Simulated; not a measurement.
FeBiO3:
```yaml
crystal:
  lattice:
    - [2.78773, 1.60950, 4.66518]
    - [-2.78773, 1.60950, 4.66518]
    - [0.00000, -3.21900, 4.66518]
  atoms:
    - { symbol: Fe, position: [0.02110, 0.02110, 0.02110] }
    - { symbol: Fe, position: [0.52110, 0.52110, 0.52110] }
    - { symbol: Bi, position: [0.73844, 0.73844, 0.73844] }
    - { symbol: Bi, position: [0.23844, 0.23844, 0.23844] }
    - { symbol: O, position: [0.30965, 0.78360, 0.78360] }
    - { symbol: O, position: [0.78360, 0.78360, 0.30965] }
    - { symbol: O, position: [0.78360, 0.30965, 0.78360] }
    - { symbol: O, position: [0.80965, 0.28360, 0.28360] }
    - { symbol: O, position: [0.28360, 0.28360, 0.80965] }
    - { symbol: O, position: [0.28360, 0.80965, 0.28360] }
```
The run is spin-polarised; directions of the spins, atom by atom: ↓ ↑ 0 0 0 0 0 0 0 0.

Tensor components refer to the Cartesian frame of this cell.

Problem. Give the high-frequency dielectric tensor and the Born effective charge tensors of the independent atoms from DFPT, PBEsol (plane waves, PAW).

Solution. 
ε∞:
```
13.0  0.00  0.00
0.00  13.0  0.00
0.00  0.00  10.5
```
Z* of atom 1 (Fe), rows: field, columns: displacement, in e:
```
4.37  0.00  0.00
0.00  4.37  0.00
0.00  0.00  3.21
```
Z* of atom 3 (Bi), rows: field, columns: displacement, in e:
```
4.48  0.00  0.00
0.00  4.48  0.00
0.00  0.00  4.01
```
Z* of atom 5 (O), rows: field, columns: displacement, in e:
```
-3.34  -0.67   0.03
-0.67  -2.56   0.02
 0.13   0.07  -2.40
```

Static charges for comparison (Bader): Fe1 +1.65, Bi3 +1.82, O5 -1.16 e. Born charges measure polarisation by displacement and can exceed these by far.

Space group R3m. The first step of the workflow began from a Materials Project structure, measured or hypothetical; the Crystallography Open Database copy checked does not list it. It is not the phase usual at ambient conditions (space group No. 161). The PBEsol relaxation kept the symmetry of its start, as lowered by the spin order; whether a distortion lowers the energy is not shown. Magnetic state: antiferromagnetic, chosen from 5 collinear starts compared on coarse meshes (ties went to the first, and starts can fall back to one state), not a proven ground state. No Hubbard U is applied. Scalar-relativistic: spin–orbit coupling is off unless named, which matters more the heavier the elements.

Potentials: the later of the program's two PAW sets.
